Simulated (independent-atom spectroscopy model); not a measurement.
Calculated thin-foil intensities (RBEB ionisation, xraylib yields and rates) for an ideal detector. Only a fixed set of main lines is modelled (Kα, Kβ; from Sc Lℓ, Lη, Lα, Lβ1-4,6,15, Lγ1-3; from Gd Mα and Mβ, which are rough), and Siegbahn partners within 80 eV are merged at their weighted mean. Lines under 0.5 % are left out. Conditions: 80 keV beam, spectrum up to 10 keV.

Q: Which composition gives this spectrum?

```
energy (keV)  relative intensity
       1.037                 4.8
       1.068                 1.8
       1.188                98.4
       1.219                41.5
       1.291                 5.4
       2.253                 3.8
       2.382                 1.1
       2.558               100.0
       2.683                36.1
       2.755                 8.2
       2.763                0.68
       2.836                 5.5
       2.965                 2.0
       3.181                 1.4
       4.121                 1.6
       4.649                40.3
       5.042                17.7
       5.062                 2.7
       5.143                 4.1
       5.384                 6.6
       5.792                 3.0
       6.069                 1.6
       9.876                65.2
```

In this model the signal per atom, relative to the largest, is 0.984 for the peak at 1.188, 1.00 for the peak at 2.558, 0.806 for the peak at 4.649.

A. LaGe₂Ru₂
B. LaGeRu
C. LaGe₃Ru
D. La₂Ge₅Ru₃

A: A. Assignments: 1.037 Ge Lℓ, 1.068 Ge Lη, 1.188 Ge Lα1,2, 1.219 Ge Lβ1, 1.291 Ge Lβ3,4, 2.253 Ru Lℓ, 2.382 Ru Lη, 2.558 Ru Lα1,2, 2.683 Ru Lβ1, 2.755 Ru Lβ3,4, 2.763 Ru Lβ6, 2.836 Ru Lβ2,15, 2.965 Ru Lγ1, 3.181 Ru Lγ2,3, 4.121 La Lℓ, 4.649 La Lα1,2, 5.042 La Lβ1, 5.062 La Lβ4, 5.143 La Lβ3, 5.384 La Lβ2,15, 5.792 La Lγ1, 6.069 La Lγ2,3, 9.876 Ge Kα1,2. Intensity over signal per atom gives Ge 98.4/0.984 ≈ 100, Ru 100.0/1.00 ≈ 100, La 40.3/0.806 ≈ 50, in the ratio 2 : 2 : 1.
